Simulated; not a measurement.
CdS in space group P-6m2 (No. 187; Cd on 1a, S on 1f) under volume change, the unnamed program at the HSE06 level (PAW), shape and atoms relaxed at each volume.

```tsv
V (Å³/atom)	E − E(relaxed) (meV/atom)	P (GPa)	gap on the k-mesh (eV)
19.017	…	…	…
19.644	19.5	5.26	0.45
20.271	4.6	2.42	0.50
20.898	0.0	0.00	0.55
21.525	4.1	-2.05	0.51
22.152	15.6	-3.78	0.39
22.779	…	…	…
```

Task: Some entries are withheld; supply them.

Result: 
- 19.017, E − E(relaxed) (meV/atom): 46.5
- 19.017, P (GPa): 8.63
- 19.017, gap on the k-mesh (eV): 0.39
- 22.779, E − E(relaxed) (meV/atom): 33.3
- 22.779, P (GPa): -5.25
- 22.779, gap on the k-mesh (eV): 0.27

Task: What does a third-order Birch–Murnaghan fit give for V₀, B₀ and B′?

Result: V₀ = 20.90 Å³/atom, B₀ = 74.0 GPa, B′ = 4.5.

The cell is a constructed one: a structure type filled with these elements; neither database checked (COD, Materials Project) lists it. It is not the phase usual at ambient conditions (space group No. 186, 216). Symmetry was held in the HSE06 relaxation; whether a distortion lowers the energy is not shown. Scalar-relativistic: spin–orbit coupling is off unless named, which matters more the heavier the elements.

Potentials: the later of the program's two PAW sets.
